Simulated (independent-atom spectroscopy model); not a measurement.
Model calculation of the specular X-ray reflectivity by Parratt recursion with Névot-Croce roughness and Henke factors; no beam divergence or background; θ is the grazing angle of incidence, not 2θ. Photon energy 6930.3 eV (λ = 1.7890 Å).

Task: A film of Sc lies on Si (density 2.33 g/cm³, roughness 0.31 nm). What thickness, density and surface roughness give this curve?

```csv
θ (°),log₁₀ R
0.1,-0.03
0.15,-0.06
0.2,-0.09
0.25,-0.19
0.3,-0.68
0.35,-1.15
0.4,-1.67
0.45,-2.05
0.5,-2.18
0.55,-2.27
0.6,-2.45
0.65,-2.73
0.7,-3.04
0.75,-3.21
0.8,-3.22
0.85,-3.25
0.9,-3.38
0.95,-3.61
1,-3.91
1.05,-4.09
1.1,-4.05
1.15,-4.02
1.2,-4.10
1.25,-4.31
1.3,-4.63
1.35,-4.92
1.4,-4.87
1.45,-4.75
1.5,-4.76
1.55,-4.92
1.6,-5.25
1.65,-5.73
1.7,-5.76
1.75,-5.50
1.8,-5.40
1.85,-5.49
1.9,-5.79
1.95,-6.39
2,-6.97
2.05,-6.33
```

Result: The curve was made with thickness 15.8 nm, density 2.87 g/cm³ and roughness 0.78 nm. In a fit the fringe spacing fixes the thickness, the fringe contrast, and the critical angle where the film's is the higher one, the density, and the decay at high angle the roughness. Three successive clear minima on this grid, from 1.35° to 2°, give λ/(2Δsin θ) ≈ 16 nm without a refraction correction.
